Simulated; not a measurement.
How far is this In2Sb3O from the hull?

The calculation used DFT PBE, scalar-relativistic, plane waves, PAW. All cells share a 420 eV cutoff and Γ-centred k meshes spaced about 0.3 Å⁻¹ or finer (0.25 for metals, 2π included). No spin polarisation.

The zero of energy is the elements' standard structures at the same level (O₂ as a molecule); no fitted shifts are applied.

Temperature and zero-point effects are left out. Spin–orbit coupling, which can matter for Sb, is left out.

The competitors are the elements and 16 reference phases of this chemical system (from databases or known types, among them In2O, In2O3, In2Sb, In3Sb, In3Sb5O12, In5Sb3, InO, InO2), relaxed at the same level; other known phases may be missing.

The candidate was reached from: a cell proposed by chemical analogy.

Space group P-4m2 (No. 115). a = 3.881 Å, b = 3.881 Å, c = 10.481 Å, α = 90.00°, β = 90.00°, γ = 90.00°
```tsv
atom	site	symmetry	x	y	z
In	2g	2mm.	0.5000	0.0000	0.8845
Sb	2f	2mm.	0.5000	0.5000	0.3341
Sb	1d	-4m2	0.0000	0.0000	0.5000
O	1a	-4m2	0.0000	0.0000	0.0000
```

The lowest competing mixture at this composition:

| phase | space group | source | share of atoms | ΔE_f (eV/atom) |
| --- | --- | --- | --- | --- |
| Sb | - | element | 0.2778 | -0.0015 |
| In2O3 | Ia-3 (No. 206) | Materials Project | 0.2778 | -1.556 |
| InSb | F-43m (No. 216) | COD | 0.4444 | -0.128 |

The lowest database cell of Sb (-0.0015) lies slightly below the reference, hence the non-zero entry.

Question: What are the hull's energy here, the candidate's formation energy and its margin?

Answer: The hull lies at -0.490 eV/atom, the weighted sum of the last column. The candidate has -0.193 eV/atom, which is 0.30 eV/atom above it. The candidate matches no cell in the subsets of the Crystallography Open Database and the Materials Project at hand. The margin is far too high for a likely synthesis.
